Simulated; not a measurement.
## TeAs: dependence on the set of potentials

Method: DFT r2SCAN, scalar-relativistic, plane waves. The atoms stay where they are, in a cell that isn't relaxed at these levels; pressure is positive in compression. Spin–orbit coupling is left out, which matters for the gaps of heavy elements.

```xyz
2
Lattice="0.0000 2.9677 2.9677 2.9677 0.0000 2.9677 2.9677 2.9677 0.0000" Properties=species:S:1:pos:R:3 pbc="T T T"
Te    2.9677    2.9677    2.9677
As    0.0000    0.0000    0.0000
```

The Γ-centred k-mesh is 12×12×12. The occupation rule is Gaussian smearing, 0.1 eV. The spin treatment is unpolarised.

| set of potentials | cutoff (eV) | gap on mesh (eV) | P (GPa) |
| --- | --- | --- | --- |
| PAW (default set) | 500 | metal | -1.1 |
| PAW (harder set) | 640 | metal | -1.1 |
| norm-conserving potentials | 1230 | metal | -1.1 |

Run times: 3 timed runs behind this (r2SCAN single point; inputs of 2 atoms) took 21 to 77 s of wall time each, on one thread of Intel Xeon at 2.5 GHz (Skylake/Cascade Lake). The hosts were shared, and the program was a development build.
